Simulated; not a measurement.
An unnamed-code run. Input:

Unnamed-code input:
```yaml
crystal:
  lattice:
    - [11.4560678888, 0.0, 0.0]
    - [0.0, 4.0237951961, 0.0]
    - [0.0, 0.0, 4.452578403]
  atoms:
    - { symbol: Sn, position: [0.6217595705, 0.25, 0.3703035747] }
    - { symbol: Sn, position: [0.3782404295, 0.75, 0.6296964253] }
    - { symbol: Sn, position: [0.8782404295, 0.75, 0.8703035747] }
    - { symbol: Sn, position: [0.1217595705, 0.25, 0.1296964253] }
    - { symbol: S, position: [0.3498412121, 0.25, 0.0224438793] }
    - { symbol: S, position: [0.6501587879, 0.75, 0.9775561207] }
    - { symbol: S, position: [0.1501587879, 0.75, 0.5224438793] }
    - { symbol: S, position: [0.8498412121, 0.25, 0.4775561207] }
kpoints:
  mp_grid: { grid: [3, 7, 6] }
  band_path:
    path:
      - [[0.0, 0.0, 0.0], [0.5, 0.0, 0.0], [0.5, 0.5, 0.0], [0.0, 0.5, 0.0], [0.0, 0.0, 0.0], [0.0, 0.0, 0.5], [0.5, 0.0, 0.5], [0.5, 0.5, 0.5], [0.0, 0.5, 0.5], [0.0, 0.0, 0.5]]  # Γ-X-S-Y-Γ-Z-U-R-T-Z
      - [[0.5, 0.0, 0.0], [0.5, 0.0, 0.5]]  # X-U
      - [[0.0, 0.5, 0.0], [0.0, 0.5, 0.5]]  # Y-T
      - [[0.5, 0.5, 0.0], [0.5, 0.5, 0.5]]  # S-R
      - [VBM, CBM]
    npoints: 9
basis: { xc_grid: 2 }
hamiltonian:
  xc: pbe
  pseudopotentials: { kind: paw }
scf:
  n_extra_bands: 16
  convergence: { dr2_threshold: 0.0000000001 }
  occupations: { method: fixed }
checkpoint: { write: static.run }
output:
  forces: true
  stress: true
  eigenvalues: true
  cutoff_correction: 700 eV
  dos:
    e_range: [-15.0, 12.0]
    de: 0.05
    nscf_kmesh: { grid: [4, 11, 10] }
    projected: { site_lists: { cell: [S, Sn] } }
```

Output (shortened):

```
Pseudopotentials: kind: paw
Pseudopotential: Sn, paw, valence charge 14
Pseudopotential: S, paw, valence charge 6
Functional definition: PBE
Crystal: 8 atoms, lattice volume = 205.250 Å³
Basis set: ecut = 420 eV, 4001 PW (Γ), exchange–correlation on 160×54×60 points (8 copies of the dense FFT grid, shifted against one another)
Bands: 56, of which v1, the nominal top of the filled ones, is band 40 counted from 1 (39 counted from 0)
Symmetry: 8 space group operations
Space group: Pnma (ITA 62), of the structure as read, at distance tolerance 5.9e-5 Å
k-points: 32 of 126
Initial wavefunctions: pseudopotential atomic-orbital guess
Eigensolver: davidson
Functional: x = pbe(κ = 0.804, μ = 0.2195149727645171), c = pbe(β = 0.06672455060314922)
SCF iter   1: F=—  HF=-27708.750445 eV  |F-HF|=—  |Δ(HF+E_count)|=         —  Δρ=1.70e-3  dr2=1.17e-2  ethr=1.77e-3  ⟨swp⟩=4.6  Hψ=6107  notcnv=0  defer=421
all-band conjugate gradients solve this SCF's bands
preconditioner: auto → Resta (q_TF=auto, 2.332 Å⁻¹)
SCF iter   2: F=—  HF=-27708.746269 eV  |F-HF|=—  |Δ(HF+E_count)|=   4.18e-3  Δρ=6.79e-4  dr2=7.11e-4  ethr=1.46e-5  ⟨swp⟩=2.5  Hψ=3447  notcnv=0  defer=448
SCF iter   3: F=—  HF=-27708.746509 eV  |F-HF|=—  |Δ(HF+E_count)|=   2.40e-4  Δρ=3.44e-4  dr2=1.69e-4  ethr=8.89e-7  ⟨swp⟩=2.8  Hψ=2748  notcnv=0  defer=448
SCF iter   4: F=—  HF=-27708.746710 eV  |F-HF|=—  |Δ(HF+E_count)|=   2.01e-4  Δρ=7.42e-5  dr2=9.42e-6  ethr=2.11e-7  ⟨swp⟩=2.6  Hψ=2467  notcnv=0  defer=367
SCF iter   5: F=—  HF=-27708.746850 eV  |F-HF|=—  |Δ(HF+E_count)|=   1.40e-4  Δρ=1.26e-5  dr2=3.04e-7  ethr=1.18e-8  ⟨swp⟩=3.0  Hψ=2755  notcnv=0  defer=343
SCF iter   6: F=—  HF=-27708.746849 eV  |F-HF|=—  |Δ(HF+E_count)|=   1.26e-6  Δρ=4.49e-6  dr2=3.52e-8  ethr=3.80e-10  ⟨swp⟩=2.0  Hψ=2755  notcnv=0  defer=317
SCF iter   7: F=—  HF=-27708.746849 eV  |F-HF|=—  |Δ(HF+E_count)|=   4.86e-8  Δρ=6.83e-7  dr2=1.21e-9  ethr=4.40e-11  ⟨swp⟩=2.0  Hψ=2107  notcnv=0  defer=317
SCF iter   8: F=—  HF=-27708.746849 eV  |F-HF|=—  |Δ(HF+E_count)|=   1.30e-9  Δρ=1.98e-7  dr2=1.11e-10  ethr=1.00e-12  ⟨swp⟩=15.6  Hψ=11859  notcnv=0
SCF iter   9: F=-27708.746849 eV  HF=-27708.746849 eV  |F-HF|=3.64e-12  |Δ(HF+E_count)|=  2.91e-11  Δρ=5.34e-8  dr2=9.38e-12  ethr=1.00e-12  ⟨swp⟩=4.8  Hψ=5172  notcnv=0
SCF 1 converged in 9 iterations: F = -27708.746849 eV  dr2 = 9.38e-12
NSCF: frozen V_eff on 64 k-points
NSCF: frozen V_eff on 64 k-points
NSCF: frozen V_eff on 64 k-points
NSCF: frozen V_eff on 64 k-points
NSCF: frozen V_eff on 33 k-points
NSCF: frozen V_eff on 24 k-points
NSCF: frozen V_eff on 49 k-points
NSCF: frozen V_eff on 25 k-points
NSCF: frozen V_eff on 27 k-points
NSCF: frozen V_eff on 28 k-points
NSCF: frozen V_eff on 10 k-points
NSCF: frozen V_eff on 28 k-points
NSCF: frozen V_eff on 7 k-points
NSCF: frozen V_eff on 17 k-points
NSCF: frozen V_eff on 4 k-points
NSCF: frozen V_eff on 122 k-points
NSCF: frozen V_eff on 108 k-points
SCF converged after 9 iterations
Free energy (F): -27708.746849 eV
Harris-Foulkes:  -27708.746849 eV  (|F-HF|=3.64e-12)
Internal energy: -27708.746849 eV  (E = F + TS)
E sigma→0 (E₀):  -27708.746849 eV
Estimated correction to a cutoff of 700 eV: -0.006435 eV
Fermi energy:    7.322334 eV
--- Per-component energies (eV) ---
  E_band       = -460.421171
  E_kinetic    = 1164.612543
  E_local      = -4508.492335  (includes V_loc(G=0)·N_el)
  E_nonlocal   = -16.609990
  E_hartree    = 2528.337591
  E_xc         = -1919.366983
  E_vxc        = -733.275509  (∫ρ·V_xc dr)
  E_paw        = -18935.741886  (= ΣΔE_a)
  E_vpaw       = -1423.331060  (= ΣTr[D̂ρ^β])
  E_aug_tail   = 0.000005  (compensation charges beyond the density's cutoff)
  E_ewald      = -6021.485793
  E_smearing   =  0.000000  (= −TS)
  E_closure    = 0.000000  (closes the sum)
  Σ components = -27708.746849   (vs F -27708.746849, Δ=0.00e0)
  [band-id]    e_kinetic+e_local+e_nonlocal+2·e_hartree+e_vxc+e_vpaw+e_augmentation_tail = -460.421165   (vs E_band -460.421171, Δ=6.25e-6)
--- Forces (eV/Å), atoms counted from 1 ---
  atom   1  Sn    -0.00004446     0.00000000    -0.00002276
  atom   2  Sn     0.00004446     0.00000000     0.00002276
  atom   3  Sn     0.00004446     0.00000000    -0.00002276
  atom   4  Sn    -0.00004446     0.00000000     0.00002276
  atom   5  S      0.00001922     0.00000000     0.00004163
  atom   6  S     -0.00001922     0.00000000    -0.00004163
  atom   7  S     -0.00001922     0.00000000     0.00004163
  atom   8  S      0.00001922     0.00000000    -0.00004163
  max |Σ_I F_I| component: 0.00e0 eV/Å
--- Stress (GPa, compression-positive) ---
        0.001553       0.000000       0.000000
        0.000000      -0.001241       0.000000
        0.000000       0.000000      -0.003881
  P = ⅓ Tr σ = -0.0012 GPa (-0.012 kbar)
  The stress holds the Pulay correction. Without it, at fixed plane waves, as pw.x and ABINIT print it: P = -0.0293 GPa
  The stress includes an estimate of the error left by incomplete SCF convergence (largest component  0.0000 GPa; it does not cover the PAW one-centre terms).
--- Band table (eV; the first three rows and the last of 32) ---
  k-point 0: bands = ["-13.7705", "-13.7603", "-13.7536", "-13.7487", "-13.7447", "-13.7413", "-13.7401", "-13.7366", "-13.7279", "-13.7269", "-13.7193", "-13.7118", "-13.7096", "-13.7079", "-13.6910", "-13.6880", "-13.6804", "-13.6798", "-13.6767", "-13.6698", "-6.0442", "-5.7800", "-4.8806", "-4.4916", "0.4148", "1.3236", "2.1933", "2.7875", "2.8699", "4.0264", "4.2122", "4.2818", "4.3884", "4.5389", "5.2615", "5.4578", "5.6802", "6.3229", "6.7317", "6.9830", "8.5355", "10.3997", "10.4107", "10.4115", "10.7840", "11.2281", "11.4249", "12.2946", "12.4256", "12.7399", "12.8897", "13.5441", "13.5968", "14.0131", "14.4071", "14.8247"]
  k-point 1: bands = ["-13.7689", "-13.7593", "-13.7540", "-13.7489", "-13.7458", "-13.7419", "-13.7415", "-13.7374", "-13.7250", "-13.7239", "-13.7186", "-13.7112", "-13.7101", "-13.7078", "-13.6908", "-13.6873", "-13.6812", "-13.6791", "-13.6781", "-13.6705", "-5.9303", "-5.6735", "-4.8845", "-4.5337", "0.0918", "1.1161", "1.6509", "2.2597", "2.8564", "4.2669", "4.3577", "4.6693", "4.7300", "4.9860", "5.3216", "5.7000", "5.8251", "6.4168", "6.7839", "6.9777", "8.6959", "9.5502", "10.4169", "10.4842", "10.6123", "10.6761", "11.6922", "11.8101", "11.8253", "12.5300", "12.8310", "12.9511", "13.6222", "14.1066", "14.2655", "14.8140"]
  k-point 2: bands = ["-13.7648", "-13.7567", "-13.7559", "-13.7502", "-13.7476", "-13.7454", "-13.7418", "-13.7393", "-13.7180", "-13.7175", "-13.7166", "-13.7116", "-13.7108", "-13.7081", "-13.6896", "-13.6856", "-13.6834", "-13.6811", "-13.6772", "-13.6723", "-5.6235", "-5.3852", "-4.9695", "-4.6976", "-0.2977", "0.5684", "0.8359", "1.5289", "3.2329", "4.5417", "4.7438", "5.0118", "5.3842", "5.4016", "5.4577", "5.6624", "6.1346", "6.8956", "6.9220", "7.3153", "8.6847", "9.3225", "9.3757", "9.9190", "9.9458", "10.4116", "10.6812", "11.1761", "11.6275", "11.8898", "12.4174", "13.1401", "14.0294", "14.5373", "15.0956", "15.1831"]
  k-point 31: bands = ["-13.7684", "-13.7684", "-13.7651", "-13.7651", "-13.7362", "-13.7362", "-13.7327", "-13.7327", "-13.7192", "-13.7192", "-13.7153", "-13.7153", "-13.7023", "-13.7023", "-13.6960", "-13.6960", "-13.6744", "-13.6744", "-13.6701", "-13.6701", "-4.7291", "-4.7291", "-4.6684", "-4.6684", "0.6783", "0.6783", "0.9601", "0.9601", "2.9117", "2.9117", "3.2814", "3.2814", "3.8658", "3.8658", "4.2586", "4.2586", "5.6351", "5.6351", "6.1162", "6.1162", "9.9978", "9.9978", "10.5147", "10.5147", "11.7506", "11.7506", "11.8565", "11.8565", "13.4259", "13.4259", "13.6279", "13.6279", "13.9576", "13.9576", "14.9279", "14.9279"]
  band table: 56 of 56 bands, residual norms ≤ 1.0e-3 eV
```

Cost: roughly 4 core-minutes on shared cores.

The PBE relaxation kept the symmetry of its start. A crystal of weakly bound layers computed without a dispersion correction: the cell and the soft elastic constants depend strongly on that. Spin–orbit coupling is left out wherever it is not named.

Potentials: the later of the program's two PAW sets.

The unnamed code is a plane-wave DFT program.
